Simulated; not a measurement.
**MoSe: computed property card**

MoSe:
```cif
data_MoSe
_chemical_formula_sum 'Mo1 Se1'
_space_group_name_H-M_alt 'Pm-3m'
_space_group_IT_number 221
_space_group_name_Hall '-P 4 2 3'
_cell_length_a 3.13471
_cell_length_b 3.13471
_cell_length_c 3.13471
_cell_angle_alpha 90.000
_cell_angle_beta 90.000
_cell_angle_gamma 90.000
loop_
_atom_site_label
_atom_site_type_symbol
_atom_site_symmetry_multiplicity
_atom_site_Wyckoff_symbol
_atom_site_fract_x
_atom_site_fract_y
_atom_site_fract_z
_atom_site_occupancy
Mo1 Mo 1 a 0.00000 0.00000 0.00000 1
Se1 Se 1 b 0.50000 0.50000 0.50000 1
```

Space group Pm-3m (No. 221), CsCl type; conventional cell a = b = c = 3.135 Å, α = β = γ = 90.00°.

Method: the unnamed program at the r²SCAN level (PAW). Structure relaxed to zero pressure with the same functional. Other levels are named where they apply.

Cell and energy:

```yaml
volume_per_atom: 15.40 Å³
density: 9.43 g/cm³
Formation energy from the elements (no fitted shifts): 0.13 eV/atom
```

Electronic structure:

```yaml
electronic_character: metallic (no gap)
Density of states at the Fermi level: 0.73 states/eV per atom (mean over ±0.08 eV)
Gap with spin–orbit coupling: none (metallic)
```

Mechanics:

```yaml
Bulk modulus (Birch–Murnaghan fit): 192 GPa
Pressure derivative B′: 4.7
Elastic constants (relaxed ions, GPa): C11 = 386, C12 = 93.8, C44 = 108
mechanical_stability: stable (all eigenvalues of C positive)
hill_bulk_and_shear_moduli: 191 and 122 GPa
Young's modulus: 302 GPa
Poisson's ratio: 0.24
debye_temperature_from_the_elastic_constants: 477 K
```

Charges:

```yaml
bader_charges: Mo +0.77, Se -0.77 e
```

The cell is a constructed one: a structure type filled with these elements; neither database checked (COD, Materials Project) lists it. Whether it is the stable phase at ambient conditions was not checked. The cell was relaxed with r²SCAN under the symmetry of its start; whether a distortion lowers the energy is not shown. No spin polarisation was allowed. As this level gives no gap, shear constants depend on the k-mesh and smearing (Fermi–Dirac, 0.1 eV here). The references are the lowest solids computed at this level, not always the standard phases. Spin–orbit coupling is left out wherever it is not named.

Potentials: the earlier of the program's two PAW sets. The files were generated under PBE; for other functionals the program regenerates the frozen cores, and for LDA and PBEsol the local potential too.
